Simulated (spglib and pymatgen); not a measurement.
A powder of MgTe is cubic.

Simulated powder pattern, Co Kα, λ = 1.79026 Å (kinematic, ideal powder, no thermal factors, no anomalous dispersion; the 18 strongest lines at most, above 1 %, up to 2θ = 90°):

| 2θ (°) | I/Imax (%) |
|---|---|
| 27.76 | 100 |
| 32.16 | 31 |
| 46.12 | 54 |
| 54.68 | 47 |
| 57.33 | 8.1 |
| 67.27 | 8.8 |
| 74.26 | 19 |
| 76.53 | 11 |
| 85.44 | 19 |

Q: What lattice and cell parameters give these lines?

A: With 1/d² = (h² + k² + l²)/a², the values of sin²θ stand in the ratios 3 : 4 : 8 : 11 : 12 : 16 : 19 : 20 : 24. Centring F, a = b = c = 6.464 Å, α = β = γ = 90.00°. Lines: 27.76° (111), 32.16° (200), 46.12° (220), 54.68° (311), 57.33° (222), 67.27° (400), 74.26° (331), 76.53° (420), 85.44° (422). The structure behind the pattern has space group F-43m (No. 216); the lines alone need not fix it.

Coordinates from mp-13033 of the Materials Project (computed, not measured). Analysis: spglib and pymatgen, 0.01 Å.
